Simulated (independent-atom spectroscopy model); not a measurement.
Line intensities are computed for a thin foil, without absorption or detector efficiency. Only a fixed set of main lines is modelled (Kα, Kβ; from Sc Lℓ, Lη, Lα, Lβ1-4,6,15, Lγ1-3; from Gd Mα and Mβ, which are rough), and Siegbahn partners within 80 eV are merged at their weighted mean. Lines under 0.5 % are left out. Conditions: 200 keV beam, spectrum up to 20 keV.

Q: Every element of the compound shows at least one peak. Which elements are present, and in what ratio?

```tsv
energy (keV)	relative intensity
0.277	18.8
0.392	42.9
0.525	49.5
1.686	3.9
1.762	1.5
1.922	100.0
1.996	42.6
2.035	0.61
2.068	6.3
2.078	0.51
2.347	0.87
14.933	55.7
16.734	9.0
17.013	1.2
```

In this model the signal per atom, relative to the largest, is 0.376 for the peak at 0.277, 0.429 for the peak at 0.392, 0.495 for the peak at 0.525, 1.00 for the peak at 1.922.

A: Y₂CN₂O₂. Assignments: 0.277 C Kα1,2, 0.392 N Kα1,2, 0.525 O Kα1,2, 1.686 Y Lℓ, 1.762 Y Lη, 1.922 Y Lα1,2, 1.996 Y Lβ1, 2.035 Y Lβ6, 2.068 Y Lβ3,4, 2.078 Y Lβ2,15, 2.347 Y Lγ2,3, 14.933 Y Kα1,2, 16.734 Y Kβ1,3, 17.013 Y Kβ2. Intensity over signal per atom gives C 18.8/0.376 ≈ 50, N 42.9/0.429 ≈ 100, O 49.5/0.495 ≈ 100, Y 100.0/1.00 ≈ 100, in the ratio 1 : 2 : 2 : 2.
